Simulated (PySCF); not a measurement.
# What different calculations give for H2Ge (SMILES [GeH2])

**Molecular properties.** Dipole moment: 0.28 D (B3LYP/def2-TZVPD, PySCF) [1]. Dipole moment: 0.26 D (B3LYP/def2-TZVPD, PySCF) [2]. Dipole moment: 0.09 D (M06-2X/def2-TZVPD, PySCF) [2]. Dipole moment: 0.20 D (PBE/def2-TZVPD, PySCF) [2]. Dipole moment: 0.22 D (PBE/def2-TZVPD, PySCF) [1]. Highest occupied level: -6.77 eV (B3LYP/def2-TZVPD, PySCF) [1]. Highest occupied level: -6.77 eV (B3LYP/def2-TZVPD, PySCF) [2]. Highest occupied level: -7.85 eV (M06-2X/def2-TZVPD, PySCF) [2]. Highest occupied level: -5.90 eV (PBE/def2-TZVPD, PySCF) [1]. Highest occupied level: -5.89 eV (PBE/def2-TZVPD, PySCF) [2]. Mean static polarisability: 38.1 bohr³ (B3LYP/def2-TZVPD, PySCF) [1]. Mean static polarisability: 38.0 bohr³ (B3LYP/def2-TZVPD, PySCF) [2]. Mean static polarisability: 38.2 bohr³ (M06-2X/def2-TZVPD, PySCF) [2]. Mean static polarisability: 38.7 bohr³ (PBE/def2-TZVPD, PySCF) [2]. Mean static polarisability: 38.8 bohr³ (PBE/def2-TZVPD, PySCF) [1]. Orbital gap: 3.45 eV (B3LYP/def2-TZVPD, PySCF) [2]. Orbital gap: 3.45 eV (B3LYP/def2-TZVPD, PySCF) [1]. Orbital gap: 5.71 eV (M06-2X/def2-TZVPD, PySCF) [2]. Orbital gap: 1.94 eV (PBE/def2-TZVPD, PySCF) [1]. Orbital gap: 1.94 eV (PBE/def2-TZVPD, PySCF) [2].

[1] gas phase, geometry B3LYP-D3(BJ)/def2-TZVPD. [2] gas phase, geometry PBE0-D3(BJ)/def2-TZVPD.

Read each number with its level of theory.
